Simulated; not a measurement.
CdSiN₂:
```cif
data_Cd3N6Si3
_chemical_formula_sum 'Cd3 Si3 N6'
_space_group_name_H-M_alt 'R-3m :H'
_space_group_IT_number 166
_space_group_name_Hall '-R 3 2"'
_cell_length_a 2.89402
_cell_length_b 2.89402
_cell_length_c 16.39450
_cell_angle_alpha 90.000
_cell_angle_beta 90.000
_cell_angle_gamma 120.000
loop_
_atom_site_label
_atom_site_type_symbol
_atom_site_symmetry_multiplicity
_atom_site_Wyckoff_symbol
_atom_site_fract_x
_atom_site_fract_y
_atom_site_fract_z
_atom_site_occupancy
Cd1 Cd 3 a 0.00000 0.00000 0.00000 1
Si1 Si 3 b 0.00000 0.00000 0.50000 1
N1 N 6 c 0.00000 0.00000 0.22629 1
```
(The calculation used a cell of 4 atoms; values per cell refer to that cell.)

Relaxed at zero pressure with the unnamed program at the PBEsol level (PAW).

Task: The volume is raised by 6 % and shape and atoms relax at that volume. What pressure results, and how do the axes share the change?

Result: -11.0 GPa; a 1.8 %, b 1.8 %, c 2.3 %; the energy rises by 22 meV/atom.

Task: The gap sampled on the k-mesh is 1.29 eV before. And after?

Result: 0.79 eV.

Task: Give the new structure.

Result: 
Space group R-3m, hexagonal axes (No. 166); a = 2.9464 Å, b = 2.9464 Å, c = 16.7655 Å, α = 90.00°, β = 90.00°, γ = 120.00°

```json
[
 {"atom": "Cd", "site": "3a", "symmetry": "-3m", "x": "0.0000", "y": "0.0000", "z": "0.0000"},
 {"atom": "Si", "site": "3b", "symmetry": "-3m", "x": "0.0000", "y": "0.0000", "z": "0.5000"},
 {"atom": "N", "site": "6c", "symmetry": "3m", "x": "0.0000", "y": "0.0000", "z": "0.2252"}
]
```

The phase is kept; no other phase was compared at this pressure.

The start of the workflow was typed in or built on a structure type; neither database checked (COD, Materials Project) lists it. Its standing as an ambient phase is unchecked. The PBEsol relaxation kept the symmetry of its start; whether a distortion lowers the energy is not shown. Scalar-relativistic: spin–orbit coupling is off unless named, which matters more the heavier the elements.

Potentials: the later of the program's two PAW sets.
